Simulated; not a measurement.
ZrO$_{2}$ in space group P4_2/nmc (No. 137; Zr on 2a, O on 4d) under volume change, DFT-LDA with PAW potentials, shape and atoms relaxed at each volume.

| V (Å³/atom) | E − E(relaxed) (meV/atom) | P (GPa) | gap on the k-mesh (eV) |
|---|---|---|---|
| 9.810 | 68.3 | 24.88 | 3.70 |
| 10.134 | 28.3 | 15.00 | 3.86 |
| 10.457 | 6.6 | 6.77 | 3.93 |
| 10.781 | 0.0 | -0.02 | 3.98 |
| 11.104 | 5.8 | -5.58 | 3.98 |
| 11.428 | 21.8 | -10.08 | 3.96 |
| 11.751 | 45.9 | -13.64 | 3.94 |

### Question
What does a third-order Birch–Murnaghan fit give for V₀, B₀ and B′?

### Answer
V₀ = 10.78 Å³/atom, B₀ = 203 GPa, B′ = 5.6.

This is a known high-temperature phase of the composition, computed here at zero temperature. Symmetry was held in the LDA relaxation; its stability against distortions is not shown here. No spin polarisation was allowed. Scalar-relativistic: spin–orbit coupling is off unless named, which matters more the heavier the elements.

Potentials: the later of the program's two PAW sets.
